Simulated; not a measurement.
VN:
```xyz
8
Lattice="4.0723 0.0000 0.0000 0.0000 4.0723 0.0000 0.0000 0.0000 4.0723" Properties=species:S:1:pos:R:3 pbc="T T T"
V      0.9447     0.9447     0.9447
V      3.1276     3.1276     0.9447
V      0.9447     3.1276     3.1276
V      3.1276     0.9447     3.1276
N      1.0600     1.0600     3.0123
N      3.0123     3.0123     3.0123
N      1.0600     3.0123     1.0600
N      3.0123     1.0600     1.0600
```

Relaxed with PBEsol. Special points in fractions of this cell's reciprocal vectors: Γ (0.000, 0.000, 0.000); X (0.000, 0.500, 0.000); M (0.500, 0.500, 0.000); R (0.500, 0.500, 0.500).

**Question.** List the band energies nearest the Fermi level at these points for PBEsol (plane waves, PAW).

**Answer.** In eV from the Fermi level; about four levels below and three above (degenerate sets whole), none deeper than 8.9 eV; points with the same levels are listed once.

```
k                          below                     above
-  -----------------------------  ------------------------
Γ  -1.40 -1.40 -1.40 -0.24 -0.24            0.77 0.77 0.77
X        -3.14 -2.52 -0.54 -0.48       0.16 0.34 0.67 0.67
M        -5.27 -0.39 -0.07 -0.07            0.15 0.59 0.66
R  -6.01 -6.01 -6.01 -5.97 -5.97  0.72 0.72 0.86 0.86 0.86
```

Space group P-43m. The start of the workflow was typed in or built on a structure type; neither database checked (COD, Materials Project) lists it. It is not the phase usual at ambient conditions (space group No. 225). The cell was relaxed with PBEsol under the symmetry of its start; of distortions, only those at the zone centre were tested. The workflow began spin-polarised and lost its moments.

Potentials: the earlier of the program's two PAW sets. The files were generated under PBE; for other functionals the program regenerates the frozen cores, and for LDA and PBEsol the local potential too.
